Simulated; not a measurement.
Trial structure of Ta₂O₅, not yet relaxed:

Space group P-6m2 (No. 187). a = 7.663 Å, b = 7.663 Å, c = 4.428 Å, α = 90.00°, β = 90.00°, γ = 120.00°
```
atom  site  symmetry       x       y       z
  Ta    1b      -6m2  0.0000  0.0000  0.5000
  Ta    1d      -6m2  0.3333  0.6667  0.5000
   O    1a      -6m2  0.0000  0.0000  0.0000
   O    3k       mm2  0.6139  0.8070  0.5000
   O    1c      -6m2  0.3333  0.6667  0.0000
```

Method: DFT PBE, scalar-relativistic, plane waves, PAW. Cutoff 420 eV; k points 3×3×4 on the computed 7-atom cell (Γ-centred); Gaussian smearing, width 0.10 eV; collinear spin from starting moments 1.0 1.0 0.0 0.0 0.0 0.0 0.0 μB.

The zero of energy is the elements' standard structures at the same level (O₂ as a molecule); no fitted shifts are applied.

Task: How far from equilibrium is it?

Result: The pressure is -14.6 GPa (the mean over three directions, positive in compression), the largest force is 3.55 eV/Å, and the energy is −1.36 eV/atom against the elements. The shortest distance is 1.86 Å.

Task: Is it a good guess?

Result: A poor one: relaxing gains about 1.4 eV/atom in 10 ionic steps and ends at −2.770 eV/atom on the finer mesh. The symmetry goes from P-6m2 (No. 187) to P6/mmm (No. 191). The volume per atom shrinks by 34.3 %, from 32.2 to 21.1 Å³. The shortest distance goes from 1.86 Å (Ta–O) to 1.91 Å (Ta–O). Conventional cell: a = 6.620 Å, c = 3.901 Å. Ta has 5 O at 1.91–1.95 Å; O on a site of symmetry -6m2 has 2 Ta at 1.95 Å; O on a site of symmetry mmm is surrounded by 2 Ta at 1.91 Å.

The last run used a 6×6×8 mesh (in the run's order of axes) for its 7-atom cell and Gaussian smearing of 0.02 eV. Spin–orbit coupling, which can matter for Ta, is left out. The relaxation can't lower the symmetry of the start, and the grade says only how near the guess is to its own end. A structure relaxed within its symmetry needn't be a true minimum.

Wall times with 7 atoms in the input, where recorded: PBE single point, 39 s; PBE cell relaxation (2 runs), 53 s to 2.3 min each. They ran on one thread of Arm Neoverse V1. Launch command: `dft run input.yaml --threads 1 --pin off --max-ram 2560MiB --backend cpu --events-out ev --progress --plain --runs-dir out`. Each time covers all that its run computed. The hosts were shared, so the times are rough. The program was a development build.
